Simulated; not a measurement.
Unnamed-code input:

Unnamed-code input:
```yaml
crystal:
  lattice:
    - [4.0925246255, 0.0, 0.0]
    - [0.0, 4.0925246255, 0.0]
    - [0.0, 0.0, 4.0262646133]
  atoms:
    - { symbol: Sr, position: [0.5, 0.5, 0.5] }
    - { symbol: Sc, position: [0.0, 0.0, 0.0] }
    - { symbol: O, position: [0.5, 0.0, 0.0] }
    - { symbol: O, position: [0.0, 0.5, 0.0] }
    - { symbol: F, position: [0.0, 0.0, 0.5] }
kpoints:
  mp_grid: { grid: [4, 4, 4] }
hamiltonian:
  xc: hse06
  pseudopotentials: { paw: { folder: ./paw }, kind: paw }
scf:
  n_extra_bands: 6
  occupations: { method: fixed }
output:
  eigenvalues: true
  eigenstates:
    e_range: [-9.0, 12.8]
    kpoints:
      - [0.5, 0.5, 0.5]  # VBM
      - [0.0, 0.0, 0.0]  # CBM
      - [0.0, 0.0, 0.0]  # GAMMA
      - [0.0, 0.0, 0.5]  # Z
      - [0.5, 0.5, 0.0]  # M
      - [0.5, 0.5, 0.5]  # A
      - [0.0, 0.5, 0.5]  # R
      - [0.0, 0.5, 0.0]  # X
```

Output (shortened):

```
Pseudopotentials: kind: paw
Pseudopotential: Sr, paw, valence charge 10
Pseudopotential: Sc, paw, valence charge 11
Pseudopotential: O, paw, valence charge 6
Pseudopotential: F, paw, valence charge 7
Functional definition: HSE06
davidson cushion auto → on  (no smearing: the cushion is to keep the highest requested band from converging to the state above it …
Crystal: 5 atoms, lattice volume = 67.435 Å³
Basis set: ecut = 420 eV, 1341 PW (Γ)
Bands: 26, of which v1, the nominal top of the filled ones, is band 20 counted from 1 (19 counted from 0)
Symmetry: 16 space group operations
Space group: P4/mmm (ITA 123), of the structure as read, at distance tolerance 4.1e-5 Å
k-points: 18 of 64
PAW frozen core: Sr, regenerated for the run's functional, and the local potential with it
PAW frozen core: Sc, regenerated for the run's functional, and the local potential with it
PAW frozen core: O, regenerated for the run's functional, and the local potential with it
PAW frozen core: F, regenerated for the run's functional, and the local potential with it
Initial density: superposition of atomic densities (chi_scale 0.1, normalization cell, long waves kept (reshape's long-wave potential 0.00 eV rms))
Initial wavefunctions: pseudopotential atomic-orbital guess
Eigensolver: davidson
Functional: x = pbe(κ = 0.804, μ = 0.2195149727645171), c = pbe(β = 0.06672455060314922), warm-up for x = pbe(κ = 0.804, μ = 0.2195149727645171) + 0.25 (exact …
SCF iter   1: F=—  HF=-7637.459756 eV  |F-HF|=—  |Δ(HF+E_count)|=         —  Δρ=1.90e-1  dr2=2.49e1  ethr=1.00e-1  ⟨swp⟩=5.7  Hψ=1473  notcnv=0
preconditioner: auto → none
SCF iter   2: F=—  HF=-7636.662356 eV  |F-HF|=—  |Δ(HF+E_count)|=   7.97e-1  Δρ=1.85e-1  dr2=1.41e1  ethr=6.24e-2  ⟨swp⟩=4.5  Hψ=1320  notcnv=0
iter 3 solved again at ethr=2.05e-3 eV; its pass at ethr=3.52e-2 eV (dr2=8.21e-1 eV) is discarded
SCF iter   3: F=—  HF=-7632.362113 eV  |F-HF|=—  |Δ(HF+E_count)|=    4.30e0  Δρ=4.28e-2  dr2=8.31e-1  ethr=2.05e-3  ⟨swp⟩=3.2  Hψ=2230  notcnv=0
SCF iter   4: F=—  HF=-7632.329045 eV  |F-HF|=—  |Δ(HF+E_count)|=   3.31e-2  Δρ=2.73e-2  dr2=3.59e-1  ethr=2.05e-3  ⟨swp⟩=3.8  Hψ=1272  notcnv=0
SCF iter   5: F=—  HF=-7632.277594 eV  |F-HF|=—  |Δ(HF+E_count)|=   5.15e-2  Δρ=1.21e-2  dr2=6.98e-2  ethr=8.97e-4  ⟨swp⟩=3.1  Hψ=1160  notcnv=0  defer=1
SCF iter   6: F=—  HF=-7632.267307 eV  |F-HF|=—  |Δ(HF+E_count)|=   1.03e-2  Δρ=3.36e-3  dr2=5.59e-3  ethr=1.75e-4  ⟨swp⟩=3.6  Hψ=1212  notcnv=0
SCF iter   7: F=-7632.266184 eV  HF=-7632.266322 eV  |F-HF|=1.39e-4  |Δ(HF+E_count)|=   9.85e-4  Δρ=4.68e-4  dr2=1.74e-4  ethr=1.40e-5  ⟨swp⟩=3.2  Hψ=1204  notcnv=0  defer=1
SCF 1 stopped early in 7 iterations: F = -7632.266184 eV  dr2 = 1.74e-4
Crystal: 5 atoms, lattice volume = 67.435 Å³
Initial density: handed on by an earlier stage of this run
Initial wavefunctions: those handed on with the density
Functional: x = pbe(κ = 0.804, μ = 0.2195149727645171) + 0.25 (exact − pbe) at short range (hse, ω = 0.20786987370883472 Å⁻¹), c = pbe(β = 0.06672455060314922); HSE06 as pw.x's `hse` composes it (authors' and Libxc's form: `xc: wpbeh`)
Exchange kernel: α = 0.2500, screened, ω = 0.2079 Å⁻¹, Wigner–Seitz truncation, v(0) = 1036.3045 eV·Å³, q-mesh 4×4×4, nearest image of the exchange supercell L …
Frozen-core exchange: fock
SCF iter   1: F=—  HF=-7634.839228 eV  |F-HF|=—  |Δ(HF+E_count)|=         —  Δρ=1.31e-2  dr2=1.71e-1  ethr=4.35e-6  ⟨swp⟩=7.7  Hψ=2491  notcnv=0
preconditioner: auto → none
SCF iter   2: F=—  HF=-7634.793869 eV  |F-HF|=—  |Δ(HF+E_count)|=   4.54e-2  Δρ=7.60e-3  dr2=5.09e-2  ethr=4.35e-6  ⟨swp⟩=5.0  Hψ=1861  notcnv=0
SCF iter   3: F=—  HF=-7634.780760 eV  |F-HF|=—  |Δ(HF+E_count)|=   1.31e-2  Δρ=1.34e-3  dr2=3.11e-3  ethr=4.35e-6  ⟨swp⟩=4.4  Hψ=1657  notcnv=0
SCF iter   4: F=—  HF=-7634.801627 eV  |F-HF|=—  |Δ(HF+E_count)|=   2.09e-2  Δρ=1.32e-3  dr2=1.69e-3  ethr=2.63e-6  ⟨swp⟩=4.2  Hψ=1593  notcnv=0
SCF iter   5: F=—  HF=-7634.801095 eV  |F-HF|=—  |Δ(HF+E_count)|=   5.32e-4  Δρ=2.16e-4  dr2=7.63e-5  ethr=2.63e-6  ⟨swp⟩=3.8  Hψ=1260  notcnv=0
SCF iter   6: F=—  HF=-7634.801548 eV  |F-HF|=—  |Δ(HF+E_count)|=   4.53e-4  Δρ=3.31e-4  dr2=7.73e-5  ethr=7.62e-8  ⟨swp⟩=4.4  Hψ=1565  notcnv=0
SCF iter   7: F=-7634.801525 eV  HF=-7634.801525 eV  |F-HF|=6.12e-8  |Δ(HF+E_count)|=   2.29e-5  Δρ=1.11e-5  dr2=1.13e-6  ethr=7.62e-8  ⟨swp⟩=3.8  Hψ=1358  notcnv=0
SCF 2 stopped early in 7 iterations: F = -7634.801525 eV  dr2 = 1.13e-6
hybrid outer 1: dexx = +2.435e-2 eV, tail = 4.11e-5 eV
Crystal: 5 atoms, lattice volume = 67.435 Å³
Exchange kernel: α = 0.2500, screened, ω = 0.2079 Å⁻¹, Wigner–Seitz truncation, v(0) = 1036.3045 eV·Å³, q-mesh 4×4×4, nearest image of the exchange supercell L …
Frozen-core exchange: fock
SCF iter   1: F=—  HF=-7634.801424 eV  |F-HF|=—  |Δ(HF+E_count)|=         —  Δρ=7.98e-5  dr2=3.28e-6  ethr=5.14e-7  ⟨swp⟩=3.6  Hψ=1207  notcnv=0
preconditioner: auto → none
iter 2 solved again at ethr=3.48e-10 eV; its pass at ethr=7.30e-9 eV (dr2=1.39e-7 eV) is discarded
SCF iter   2: F=—  HF=-7634.801423 eV  |F-HF|=—  |Δ(HF+E_count)|=   6.77e-7  Δρ=2.50e-5  dr2=3.05e-7  ethr=3.48e-10  ⟨swp⟩=3.1  Hψ=2574  notcnv=0
SCF iter   3: F=—  HF=-7634.801425 eV  |F-HF|=—  |Δ(HF+E_count)|=   1.57e-6  Δρ=1.79e-5  dr2=1.27e-7  ethr=3.48e-10  ⟨swp⟩=5.2  Hψ=1593  notcnv=0  defer=1
SCF iter   4: F=-7634.801425 eV  HF=-7634.801425 eV  |F-HF|=2.33e-9  |Δ(HF+E_count)|=   4.15e-8  Δρ=3.28e-6  dr2=1.32e-8  ethr=3.02e-10  ⟨swp⟩=3.8  Hψ=1263  notcnv=0
SCF 3 converged in 4 iterations: F = -7634.801425 eV  dr2 = 1.32e-8
hybrid outer 2: dexx = +2.014e-6 eV, tail = 4.58e-8 eV, Δε = 2.44e-3 eV (about 8.36e-5 eV left of the loop's levels)
the search or the solves at the SCF's close seem to have found levels that the self-consistency loop had missed (the run counts 1) …
NSCF: frozen V_eff on 8 k-points
hybrid SCF converged: 2 outer / 11 inner (+7 warm-up), last move |dexx| = 2.01e-6 eV, tail = 4.58e-8 eV
Stability not checked (fock_operator)
Free energy (F): -7634.801425 eV
Frozen-core exchange: fock
Harris-Foulkes:  -7634.801425 eV  (|F-HF|=2.33e-9)
Internal energy: -7634.801425 eV  (E = F + TS)
E sigma→0 (E₀):  -7634.801425 eV
Fermi energy:    8.081030 eV
--- Per-component energies (eV) ---
  E_band       = -312.050511
  E_kinetic    = 982.848372
  E_local      = -2628.926380  (includes V_loc(G=0)·N_el)
  E_nonlocal   = 557.447545
  E_hartree    = 889.456335
  E_xc         = -389.243054
  E_vxc        = -436.940299  (∫ρ·V_xc dr)
  E_exx        = -123.431630  (= α·E_x^exact, valence–valence)
  E_paw        = -4185.303989  (= ΣΔE_a)
  E_vpaw       = -318.533499  (= ΣTr[D̂ρ^β])
  E_aug_tail   = 0.002288  (compensation charges beyond the density's cutoff)
  E_ewald      = -2737.032785
  E_core_change = -0.618125  (= ΣΔE_core)
  E_smearing   =  0.000000  (= −TS)
  E_closure    = 0.000000  (closes the sum)
  Σ components = -7634.801425   (vs F -7634.801425, Δ=0.00e0)
  [band-id]    e_kinetic+e_local+e_nonlocal+2·e_hartree+e_vxc+2·e_exx+e_vpaw+e_augmentation_tail = -312.052565   (vs E_band -312.050511, Δ=-2.05e-3)
--- Band table (eV; the first three rows and the last of 18) ---
  k-point 0: bands = ["-42.9640", "-28.0244", "-20.4195", "-20.0450", "-20.0450", "-18.7787", "-10.0552", "-9.5333", "-8.7886", "-8.7886", "-8.5775", "1.5952", "1.5952", "1.6078", "6.0462", "6.0462", "6.4630", "6.8989", "7.5883", "7.5883", "12.9374", "13.1815", "13.1815", "13.2911", "13.8130", "14.2981"]
  k-point 1: bands = ["-42.9606", "-28.0185", "-21.1049", "-20.0407", "-20.0407", "-17.8516", "-10.3677", "-9.5145", "-8.7730", "-8.7730", "-8.2508", "0.8212", "1.5014", "1.5014", "5.7731", "5.7908", "5.7908", "6.4283", "7.5309", "7.5309", "13.5461", "13.8668", "13.8668", "14.0839", "14.8018", "15.5612"]
  k-point 2: bands = ["-42.9572", "-28.0127", "-21.5260", "-20.0364", "-20.0364", "-17.1722", "-10.6076", "-9.4956", "-8.7573", "-8.7573", "-7.9966", "0.0711", "1.4093", "1.4093", "5.2294", "5.5580", "5.5580", "6.0299", "7.4828", "7.4828", "13.8831", "14.5975", "14.5975", "15.2217", "15.8155", "16.2781"]
  k-point 17: bands = ["-42.9527", "-27.9883", "-21.5183", "-20.2022", "-20.2022", "-17.1706", "-8.9988", "-8.9988", "-8.9634", "-8.9634", "-8.7652", "0.0483", "1.1817", "1.1817", "4.2042", "4.6368", "4.7222", "6.3897", "6.3897", "8.0810", "14.4454", "15.5148", "15.5148", "16.0100", "16.0100", "16.5323"]
  band table: 26 of 26 bands, residual norms ≤ 1.0e-3 eV
```

Cost: about 110 core-seconds (a rough figure) on shared cores.

The points marked VBM and CBM come from a semilocal run.

The start of the workflow was typed in or built on a structure type; neither database checked (COD, Materials Project) lists it. Whether it is the stable phase at ambient conditions was not checked. The cell was relaxed with PBEsol under the symmetry of its start. At this level the phase is dynamically unstable (imaginary phonons). No spin polarisation was allowed. The volume moved by -17 % from the start of the relaxation. Scalar-relativistic: spin–orbit coupling is off unless named, which matters more the heavier the elements.

Potentials: the earlier of the program's two PAW sets. The files were generated under PBE; for other functionals the program regenerates the frozen cores, and for LDA and PBEsol the local potential too.

The unnamed code is a plane-wave DFT program.
